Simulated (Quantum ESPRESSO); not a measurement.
Field gradients of Cd2SeS from the PAW reconstruction of the field gradient on a scalar-relativistic PBE ground state (a modified build of Quantum ESPRESSO, JTH datasets), 20 Ha, k-mesh 6×6×3 through Γ:

```
Cd2SSe
1.0
    4.29765     0.00000     0.00000
   -2.14882     3.72187     0.00000
    0.00000     0.00000     7.00787
Cd Se S
2 1 1
Direct
  0.00000   0.00000   0.49023
  0.33333   0.66667   0.00964
  0.33333   0.66667   0.62575
  0.00000   0.00000   0.12238
```
The geometry is a computed Materials Project entry, not a measured one. It is Cd2SeS in P3m1; whether this form has been observed was not checked. Stability against distortions was not tested.

Vzz is the sum of three terms, each taken along its main axis: the smooth valence density, the ions (nucleus and frozen core) with the augmentation charges of all other spheres, and the all-electron minus smooth density in the atom's own sphere. The split hangs on the datasets.  Cores are frozen. Against all-electron runs on small test molecules, this scheme's |Vzz| missed by −3 % on S. Cd, Se had no test against all-electron runs.

```tsv
site	smooth valence density	ions and other spheres	own sphere	Vzz (a.u.)
Cd1 (atom 1)	-0.021	0.025	___	___
Cd2 (atom 2)	0.015	-0.019	___	___
Se (atom 3)	-0.009	0.014	___	___
S (atom 4)	0.002	-0.008	___	___
```

Task: Complete the blanks.

Result: 
- Cd1 (atom 1), own sphere: -0.038
- Cd1 (atom 1), Vzz (a.u.): -0.034
- Cd2 (atom 2), own sphere: 0.079
- Cd2 (atom 2), Vzz (a.u.): 0.075
- Se (atom 3), own sphere: 0.243
- Se (atom 3), Vzz (a.u.): 0.249
- S (atom 4), own sphere: -0.087
- S (atom 4), Vzz (a.u.): -0.093
